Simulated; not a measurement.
TiNi:
```cif
data_Ni4Ti4
_chemical_formula_sum 'Ti4 Ni4'
_space_group_name_H-M_alt 'Cmcm'
_space_group_IT_number 63
_space_group_name_Hall '-C 2c 2'
_cell_length_a 2.88088
_cell_length_b 9.29168
_cell_length_c 3.96960
_cell_angle_alpha 90.000
_cell_angle_beta 90.000
_cell_angle_gamma 90.000
loop_
_space_group_symop_operation_xyz
  'x, y, z'
  '-x, -y, -z'
  '-x, -y, z+1/2'
  'x, y, -z+1/2'
  'x, -y, -z'
  '-x, y, z'
  '-x, y, -z+1/2'
  'x, -y, z+1/2'
  'x+1/2, y+1/2, z'
  '-x+1/2, -y+1/2, -z'
  '-x+1/2, -y+1/2, z+1/2'
  'x+1/2, y+1/2, -z+1/2'
  'x+1/2, -y+1/2, -z'
  '-x+1/2, y+1/2, z'
  '-x+1/2, y+1/2, -z+1/2'
  'x+1/2, -y+1/2, z+1/2'
loop_
_atom_site_label
_atom_site_type_symbol
_atom_site_symmetry_multiplicity
_atom_site_Wyckoff_symbol
_atom_site_fract_x
_atom_site_fract_y
_atom_site_fract_z
_atom_site_occupancy
Ti1 Ti 4 c 0.00000 0.14308 0.75000 1
Ni1 Ni 4 c 0.00000 0.58492 0.25000 1
```
(The calculation used a cell of 4 atoms; values per cell refer to that cell.)

Relaxed at zero pressure with DFT-PBEsol with PAW potentials.

**Question.** The volume is lowered by 3 % and shape and atoms relax at that volume. What pressure results, and how do the axes share the change?

**Answer.** 5.3 GPa; a -1.9 %, b -0.8 %, c -0.3 %; the energy rises by 6 meV/atom.

**Question.** Give the new structure.

**Answer.** 
Space group Cmcm (No. 63); a = 2.827 Å, b = 9.214 Å, c = 3.956 Å, α = 90.00°, β = 90.00°, γ = 90.00°

```json
[
 {"atom": "Ti", "site": "4c", "symmetry": "m2m", "x": "0.0000", "y": "0.1441", "z": "0.7500"},
 {"atom": "Ni", "site": "4c", "symmetry": "m2m", "x": "0.0000", "y": "0.5850", "z": "0.2500"}
]
```

The phase is kept; no other phase was compared at this pressure.

The start of the workflow was typed in or built on a structure type; neither database checked (COD, Materials Project) lists it. COD files the formula under space group No. 11, 147, so this cell is another polymorph or a model. Its standing as an ambient phase is unchecked. The PBEsol relaxation kept the symmetry of its start; whether a distortion lowers the energy is not shown. The workflow began spin-polarised and lost its moments. Axis ratios of metals converge slowly with the k-mesh, so a and c are less sure than the volume.

Potentials: the earlier of the program's two PAW sets. The files were generated under PBE; for other functionals the program regenerates the frozen cores, and for LDA and PBEsol the local potential too.
